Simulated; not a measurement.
BaTi2Te2O:
```cif
data_BaOTe2Ti2
_chemical_formula_sum 'Ba1 Ti2 Te2 O1'
_space_group_name_H-M_alt 'P4/mmm'
_space_group_IT_number 123
_space_group_name_Hall '-P 4 2'
_cell_length_a 4.07183
_cell_length_b 4.07183
_cell_length_c 7.95732
_cell_angle_alpha 90.000
_cell_angle_beta 90.000
_cell_angle_gamma 90.000
loop_
_atom_site_label
_atom_site_type_symbol
_atom_site_symmetry_multiplicity
_atom_site_Wyckoff_symbol
_atom_site_fract_x
_atom_site_fract_y
_atom_site_fract_z
_atom_site_occupancy
Ba1 Ba 1 a 0.00000 0.00000 0.00000 1
Ti1 Ti 2 e 0.00000 0.50000 0.50000 1
Te1 Te 2 h 0.50000 0.50000 0.24882 1
O1 O 1 b 0.00000 0.00000 0.50000 1
```

Relaxed with PBEsol (plane waves, PAW). Indices refer to the conventional cell of P4/mmm, a = 4.072 Å, b = 4.072 Å, c = 7.957 Å, α = 90.00°, β = 90.00°, γ = 90.00°.

Q: Simulate the powder diffraction pattern (Cu Kα, λ = 1.54184 Å; lines above 1 %) up to 2θ = 90°.

A: Simulated powder pattern, Cu Kα, λ = 1.54184 Å (kinematic, ideal powder, no thermal factors, no anomalous dispersion; the 30 strongest lines at most, above 1 %, up to 2θ = 90°):

```json
[
 {"2θ (°)": "21.83", "d (Å)": "4.072", "I/Imax (%)": "7.6", "hkl": "(100)"},
 {"2θ (°)": "24.56", "d (Å)": "3.625", "I/Imax (%)": "15", "hkl": "(101)"},
 {"2θ (°)": "31.06", "d (Å)": "2.879", "I/Imax (%)": "30", "hkl": "(110)"},
 {"2θ (°)": "31.44", "d (Å)": "2.846", "I/Imax (%)": "100", "hkl": "(102)"},
 {"2θ (°)": "33.09", "d (Å)": "2.707", "I/Imax (%)": "25", "hkl": "(111)"},
 {"2θ (°)": "38.60", "d (Å)": "2.333", "I/Imax (%)": "13", "hkl": "(112)"},
 {"2θ (°)": "40.59", "d (Å)": "2.222", "I/Imax (%)": "4.7", "hkl": "(103)"},
 {"2θ (°)": "44.50", "d (Å)": "2.036", "I/Imax (%)": "29", "hkl": "(200)"},
 {"2θ (°)": "45.60", "d (Å)": "1.989", "I/Imax (%)": "13", "hkl": "(004)"},
 {"2θ (°)": "46.55", "d (Å)": "1.951", "I/Imax (%)": "8.8", "hkl": "(113)"},
 {"2θ (°)": "50.09", "d (Å)": "1.821", "I/Imax (%)": "1.7", "hkl": "(210)"},
 {"2θ (°)": "51.10", "d (Å)": "1.787", "I/Imax (%)": "1.6", "hkl": "(104)"},
 {"2θ (°)": "51.48", "d (Å)": "1.775", "I/Imax (%)": "4.2", "hkl": "(211)"},
 {"2θ (°)": "55.50", "d (Å)": "1.656", "I/Imax (%)": "38", "hkl": "(212)"},
 {"2θ (°)": "56.20", "d (Å)": "1.637", "I/Imax (%)": "11", "hkl": "(114)"},
 {"2θ (°)": "61.80", "d (Å)": "1.501", "I/Imax (%)": "2.8", "hkl": "(213)"},
 {"2θ (°)": "62.68", "d (Å)": "1.482", "I/Imax (%)": "1.0", "hkl": "(105)"},
 {"2θ (°)": "64.76", "d (Å)": "1.440", "I/Imax (%)": "9.0", "hkl": "(220)"},
 {"2θ (°)": "65.61", "d (Å)": "1.423", "I/Imax (%)": "17", "hkl": "(204)"},
 {"2θ (°)": "67.21", "d (Å)": "1.393", "I/Imax (%)": "3.3", "hkl": "(115)"},
 {"2θ (°)": "70.05", "d (Å)": "1.343", "I/Imax (%)": "1.3", "hkl": "(214)"},
 {"2θ (°)": "73.56", "d (Å)": "1.288", "I/Imax (%)": "5.0", "hkl": "(310)"},
 {"2θ (°)": "73.76", "d (Å)": "1.285", "I/Imax (%)": "8.2", "hkl": "(302)"},
 {"2θ (°)": "74.67", "d (Å)": "1.271", "I/Imax (%)": "4.5", "hkl": "(311)"},
 {"2θ (°)": "75.37", "d (Å)": "1.261", "I/Imax (%)": "7.7", "hkl": "(106)"},
 {"2θ (°)": "78.00", "d (Å)": "1.225", "I/Imax (%)": "3.2", "hkl": "(312)"},
 {"2θ (°)": "79.58", "d (Å)": "1.205", "I/Imax (%)": "1.5", "hkl": "(116)"},
 {"2θ (°)": "80.08", "d (Å)": "1.198", "I/Imax (%)": "1.1", "hkl": "(215)"},
 {"2θ (°)": "82.76", "d (Å)": "1.166", "I/Imax (%)": "9.0", "hkl": "(224)"},
 {"2θ (°)": "83.45", "d (Å)": "1.158", "I/Imax (%)": "3.1", "hkl": "(313)"}
]
```

The start of the workflow was typed in or built on a structure type; neither database checked (COD, Materials Project) lists it. Whether it is the stable phase at ambient conditions was not checked. The cell was relaxed with PBEsol under the symmetry of its start; its stability against distortions is not shown here. The workflow began spin-polarised and lost its moments. Spin–orbit coupling is left out wherever it is not named.

Potentials: the earlier of the program's two PAW sets. The files were generated under PBE; for other functionals the program regenerates the frozen cores, and for LDA and PBEsol the local potential too.
